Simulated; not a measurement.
Values for one crystal, relaxed and computed with an electronic-structure code at the PBEsol level (PAW); other levels are named.

| Property | Result |
|---|---|
| Volume per atom | 17.20 Å³ |
| Electronic character | metallic (no gap) |
| Density of states at the Fermi level | 0.29 states/eV per atom (mean over ±0.08 eV) |
| Pressure derivative B′ | 5.7 |
| Elastic constants (relaxed ions, GPa) | C11 = 206, C12 = 62.3, C44 = -17.2 |
| Gap with spin–orbit coupling | none (metallic) |
| Bulk modulus (Birch–Murnaghan fit) | 110 GPa |

### Question
Which of these materials gives this?
A. Os, hcp (Mg type)
B. Mg, hcp (Mg type)
C. Bi, P4/nmm (Bi on 2c)
D. Ag, A15 (β-W type)

### Answer
D, Ag, A15 (β-W type)

Space group Pm-3n (A15 (β-W type)). The start of the workflow was typed in or built on a structure type; neither database checked (COD, Materials Project) lists it. It is not the phase usual at ambient conditions (space group No. 225). Symmetry was held in the PBEsol relaxation. At this level the phase is mechanically unstable. No spin polarisation was allowed. As this level gives no gap, shear constants depend on the k-mesh and smearing (Fermi–Dirac, 0.1 eV here). Spin–orbit coupling is left out wherever it is not named.

Potentials: the earlier of the program's two PAW sets. The files were generated under PBE; for other functionals the program regenerates the frozen cores, and for LDA and PBEsol the local potential too.
